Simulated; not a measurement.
A run. Input:

Input:
```yaml
crystal:
  lattice:
    - [0.0, 2.6999954688, -2.6555405727]
    - [0.0, 2.6999954688, 2.6555405727]
    - [5.9765351347, 0.0, 0.0]
  atoms:
    - { symbol: Li, position: [0.4945700868, 0.5054299132, 0.5] }
    - { symbol: Li, position: [0.4945700868, 0.5054299132, 0.0] }
    - { symbol: S, position: [0.5258214422, 0.0035406552, 0.75] }
    - { symbol: S, position: [0.9964593448, 0.4741785578, 0.25] }
    - { symbol: H, position: [0.0084467828, 0.1138677434, 0.25] }
    - { symbol: H, position: [0.8861322566, 0.9915532172, 0.75] }
kpoints:
  mp_grid: { grid: [7, 7, 5] }
  band_path:
    path:
      - [[0.0, 0.0, 0.0], [0.5, 0.5, 0.0], [0.4918353705, 0.5081646295, 0.0]]  # Γ-Y-F_0
      - [[-0.4918353705, 0.4918353705, 0.0], [0.0, 0.0, 0.0], [0.0, 0.0, 0.5], [-0.4918353705, 0.4918353705, 0.5]]  # Δ_0-Γ-Z-B_0
      - [[0.4918353705, 0.5081646295, 0.5], [0.5, 0.5, 0.5], [0.5, 0.5, 0.0]]  # G_0-T-Y
      - [[0.0, 0.0, 0.0], [0.0, 0.5, 0.0], [0.0, 0.5, 0.5], [0.0, 0.0, 0.5], [0.5, 0.5, 0.5]]  # Γ-S-R-Z-T
      - [VBM, CBM]
    npoints: 10
basis: { xc_grid: 2 }
hamiltonian:
  xc: lda
  pseudopotentials: { kind: paw }
scf:
  n_extra_bands: 12
  convergence: { dr2_threshold: 0.0000000001 }
  occupations: { method: fixed }
checkpoint: { write: static.run }
output:
  forces: true
  stress: true
  eigenvalues: true
  cutoff_correction: 700 eV
  dos:
    e_range: [-15.0, 12.0]
    de: 0.05
    nscf_kmesh: { grid: [11, 11, 7] }
    projected: { site_lists: { cell: [H, Li, S] } }
```

Output (shortened):

```
Pseudopotential: Li, paw, valence charge 3
Pseudopotential: S, paw, valence charge 6
Pseudopotential: H, paw, valence charge 1
Functional definition: SPW92
Crystal: 6 atoms, lattice volume = 85.703 Å³
Basis set: ecut = 420 eV, 1679 PW (Γ), exchange–correlation on 54×54×80 points (8 copies of the dense FFT grid, shifted against one another)
Bands: 22, of which v1, the nominal top of the filled ones, is band 10 counted from 1 (9 counted from 0)
Symmetry: 4 space group operations
Space group: Ama2 (ITA 40), of the structure as read, at distance tolerance 4.4e-5 Å
k-points: 48 of 245 (time reversal used)
SCF iter   1: F=—  HF=-2178.307205 eV  |F-HF|=—  |Δ(HF+E_count)|=         —  Δρ=7.53e-3  dr2=3.01e-2  ethr=1.77e-3  ⟨swp⟩=5.0  Hψ=4603  notcnv=0  defer=474
preconditioner: auto → none
SCF iter   2: F=—  HF=-2178.291495 eV  |F-HF|=—  |Δ(HF+E_count)|=   1.57e-2  Δρ=2.97e-3  dr2=4.06e-3  ethr=1.51e-4  ⟨swp⟩=2.8  Hψ=1765  notcnv=0  defer=480
SCF iter   3: F=—  HF=-2178.289031 eV  |F-HF|=—  |Δ(HF+E_count)|=   2.46e-3  Δρ=4.76e-4  dr2=2.17e-4  ethr=2.03e-5  ⟨swp⟩=2.0  Hψ=1376  notcnv=0  defer=480
SCF iter   4: F=—  HF=-2178.288958 eV  |F-HF|=—  |Δ(HF+E_count)|=   7.28e-5  Δρ=1.03e-4  dr2=4.97e-6  ethr=1.09e-6  ⟨swp⟩=2.1  Hψ=1092  notcnv=0  defer=279
SCF iter   5: F=—  HF=-2178.288958 eV  |F-HF|=—  |Δ(HF+E_count)|=   7.25e-8  Δρ=2.01e-5  dr2=1.90e-7  ethr=2.49e-8  ⟨swp⟩=1.6  Hψ=954  notcnv=0  defer=256
SCF iter   6: F=—  HF=-2178.288957 eV  |F-HF|=—  |Δ(HF+E_count)|=   1.38e-6  Δρ=3.44e-6  dr2=9.62e-9  ethr=9.51e-10  ⟨swp⟩=2.2  Hψ=1125  notcnv=0  defer=256
SCF iter   7: F=—  HF=-2178.288957 eV  |F-HF|=—  |Δ(HF+E_count)|=   1.95e-9  Δρ=9.23e-7  dr2=3.14e-10  ethr=4.81e-11  ⟨swp⟩=2.0  Hψ=1094  notcnv=0  defer=256
SCF iter   8: F=-2178.288957 eV  HF=-2178.288957 eV  |F-HF|=1.82e-11  |Δ(HF+E_count)|=  3.27e-11  Δρ=2.05e-7  dr2=3.26e-11  ethr=1.00e-12  ⟨swp⟩=9.8  Hψ=5744  notcnv=0
SCF 1 converged in 8 iterations: F = -2178.288957 eV  dr2 = 3.26e-11
NSCF: frozen V_eff on 52 k-points
NSCF: frozen V_eff on 52 k-points
NSCF: frozen V_eff on 52 k-points
NSCF: frozen V_eff on 29 k-points
NSCF: frozen V_eff on 5 k-points
NSCF: frozen V_eff on 5 k-points
NSCF: frozen V_eff on 5 k-points
NSCF: frozen V_eff on 5 k-points
NSCF: frozen V_eff on 5 k-points
NSCF: frozen V_eff on 125 k-points
NSCF: frozen V_eff on 144 k-points
SCF converged after 8 iterations
Free energy (F): -2178.288957 eV
Harris-Foulkes:  -2178.288957 eV  (|F-HF|=1.82e-11)
Internal energy: -2178.288957 eV  (E = F + TS)
E sigma→0 (E₀):  -2178.288957 eV
Estimated correction to a cutoff of 700 eV: -0.006218 eV
Fermi energy:    1.493857 eV
--- Per-component energies (eV) ---
  E_band       = -217.441355
  E_kinetic    = 286.293630
  E_local      = -594.318564  (includes V_loc(G=0)·N_el)
  E_nonlocal   = -3.914566
  E_hartree    = 178.378214
  E_xc         = -231.983597
  E_vxc        = -226.941529  (∫ρ·V_xc dr)
  E_paw        = -1175.831587  (= ΣΔE_a)
  E_vpaw       = -35.314638  (= ΣTr[D̂ρ^β])
  E_aug_tail   = -0.002182  (compensation charges beyond the density's cutoff)
  E_ewald      = -637.216698
  E_core_change = 0.306395  (= ΣΔE_core)
  E_smearing   =  0.000000  (= −TS)
  E_closure    = 0.000000  (closes the sum)
  Σ components = -2178.288957   (vs F -2178.288957, Δ=0.00e0)
  [band-id]    e_kinetic+e_local+e_nonlocal+2·e_hartree+e_vxc+e_vpaw+e_augmentation_tail = -217.441423   (vs E_band -217.441355, Δ=-6.76e-5)
--- Forces (eV/Å), atoms counted from 1 ---
  atom   1  Li     0.00000000     0.00000000    -0.00001926
  atom   2  Li     0.00000000     0.00000000    -0.00001926
  atom   3  S      0.00000000     0.00033521    -0.00014768
  atom   4  S      0.00000000    -0.00033521    -0.00014768
  atom   5  H      0.00000000     0.00038154     0.00016741
  atom   6  H      0.00000000    -0.00038154     0.00016741
  max |Σ_I F_I| component: 9.42e-7 eV/Å
--- Stress (GPa, compression-positive) ---
        0.003747       0.000000       0.000000
        0.000000       0.000152       0.000000
        0.000000       0.000000      -0.006364
  P = ⅓ Tr σ = -0.0008 GPa (-0.008 kbar)
--- Band table (eV; the first three rows and the last of 48) ---
  k-point 0: bands = ["-41.5244", "-41.5138", "-10.9661", "-10.4344", "-1.5172", "-1.4623", "-0.9870", "0.7985", "0.8512", "1.4939", "4.5352", "4.7877", "6.4176", "6.7620", "9.2675", "9.2970", "11.1861", "12.4359", "13.5554", "13.7513", "13.8641", "14.0011"]
  k-point 1: bands = ["-41.5234", "-41.5148", "-10.9197", "-10.4902", "-1.5033", "-1.4583", "-0.8087", "0.7848", "0.8331", "1.1381", "4.6923", "4.8353", "6.4862", "6.9456", "9.5336", "9.5607", "10.3771", "11.8248", "12.9570", "13.0321", "13.8976", "14.9456"]
  k-point 2: bands = ["-41.5207", "-41.5175", "-10.7945", "-10.6308", "-1.4749", "-1.4574", "-0.3126", "0.3933", "0.7861", "0.7982", "4.8647", "4.8982", "6.7842", "7.1394", "9.7258", "10.1258", "10.2628", "10.6390", "11.9514", "12.0137", "14.1783", "14.5945"]
  k-point 47: bands = ["-41.5193", "-41.5162", "-10.0483", "-10.0276", "-3.7022", "-3.4845", "-0.7258", "-0.6481", "0.3090", "0.3185", "6.6649", "6.7330", "8.5094", "8.9443", "9.5157", "10.1608", "10.3159", "11.1753", "11.6845", "12.0807", "13.6181", "14.0070"]
```

Cost: about 70 core-seconds (a rough figure) on shared cores.

The workflow started from an entry of the Crystallography Open Database (COD), which files this formula under 3 space groups. Whether it is the stable phase at ambient conditions was not checked. The LDA relaxation kept the symmetry of its start. At this level the phase is dynamically unstable (imaginary phonons).

Potentials: the later of the program's two PAW sets.

The program is a plane-wave DFT code.
